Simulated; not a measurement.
## MgO (wurtzite), energy against volume

MgO (wurtzite)

```
MgO
1.0
    3.30273     0.00000     0.00000
   -1.65136     2.86025     0.00000
    0.00000     0.00000     5.02087
Mg O
2 2
Direct
  0.33333   0.66667   0.00375
  0.66667   0.33333   0.50375
  0.33333   0.66667   0.40085
  0.66667   0.33333   0.90085
```

The volume is varied about the relaxed value V₀ at fixed cell shape. The atoms relax within the cell's symmetry.

Calculation: PBEsol (plane waves to 420 eV, PAW, scalar-relativistic). k mesh 11×11×7 (Γ-centred), Fermi-Dirac smearing 0.05 eV. E stands for the smeared free energy. Stress and pressure are positive under compression. With the shape held, the modulus is that of even scaling; a crystal free to change shape is softer. MgO was relaxed with its symmetry unable to fall. This structure of MgO comes from the Materials Project and wasn't matched to a measured cell, so whether it has been observed is unchecked; the measured ambient cells at hand have space group No. 225. The zero of ΔE is the relaxed starting cell.

```tsv
V/V₀	ΔE (meV/atom)	P (GPa)
0.900	53.0	15.6
0.920	32.7	11.8
0.940	17.7	8.4
0.960	7.6	5.3
0.980	1.9	2.5
1.000	0.0	0.0
1.020	1.7	-2.3
1.040	6.6	-4.3
1.060	14.5	-6.2
1.080	24.9	-7.9
1.100	37.7	-9.4
```

Derived quantities:

* **Pressure at the smallest volume**: 15.6 GPa
* **Energy cost of the largest compression**: 53.0 meV/atom
* **Energy cost of the largest expansion**: 37.7 meV/atom
* **Bulk modulus at fixed cell shape B₀ (third-order Birch-Murnaghan fit)**: 120 GPa
* **Pressure derivative B₀′ (fit)**: 4.1
* **Equilibrium volume of the fit**: 11.86 Å³/atom
* **Pressure for 5 % compression (fit)**: 6.8 GPa

(Under strain, the slope of the energy per volume gives the stress and its curvature an elastic modulus.)
